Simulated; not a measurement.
RaAl2 in the MoSi2-type structure

Computed with an electronic-structure code (plane waves, PAW, 600 eV cutoff): PBEsol, scalar-relativistic, no spin polarisation, Γ-centred 12×12×12 mesh, 0.05 eV Gaussian smearing; PAW files: the program's generated set soft_2.

```yaml
crystal:
  lattice:
    - [-1.83922, 1.83922, 6.27646]
    - [1.83922, -1.83922, 6.27646]
    - [1.83922, 1.83922, -6.27646]
  atoms:
    - { symbol: Ra, position: [0.00000, 0.00000, 0.00000] }
    - { symbol: Al, position: [0.29471, 0.29471, 0.00000] }
    - { symbol: Al, position: [0.70529, 0.70529, 0.00000] }
```

The start was a prototype's sites filled with these elements, not a measured cell.

Cell and atoms are those of this level's equilibrium.

The cell has space group I4/mmm (read at 0.01 Å). In it the stress is -0.03, -0.03, -0.06, 0.00, 0.00, 0.00 GPa and the largest force component 0.004 eV/Å. Each change below starts from this cell, without further relaxation. Stress is in GPa, positive in compression, in the order xx, yy, zz, yz, xz, xy; energies are counted from the cell above and are free energies with the smearing's entropy, which match forces and stress in a metal.

Question: What happens when atom 3 (Al) is moved by 0.02 Å along y?

Answer: The energy changes by 0.5 meV per cell, and the force on it along the shift is -0.052 eV/Å (−F/u = 2.60 eV/Å²). Stress: -0.02, -0.02, -0.05, -0.01, 0.00, 0.00.
```
atom  Fx (eV/Å)      Fy      Fz
 Ra1      0.000   0.014   0.000
 Al2      0.000   0.038  -0.003
 Al3      0.000  -0.052   0.004
```

Question: What stress follows from an engineering strain of -2 % in yz, atoms carried along?

Answer: -0.02, -0.01, -0.05, 0.29, 0.00, 0.00 GPa; the energy changes by 1.5 meV per cell.
The change of the stress over the strain gives a clamped-atom stiffness of about 14.4 GPa for this component.
In a harmonic crystal the energy would rise by V(½Cε² − σ₀ε), with σ₀ the stress of the unstrained cell, = 1.5 meV, which matches.

These numbers lack spin–orbit coupling.

Timing: 3 timed runs behind this (PBEsol single point; inputs of 3 atoms) needed 20 to 39 s of wall time each, on 4 threads (processor not recorded). The program was a development build.
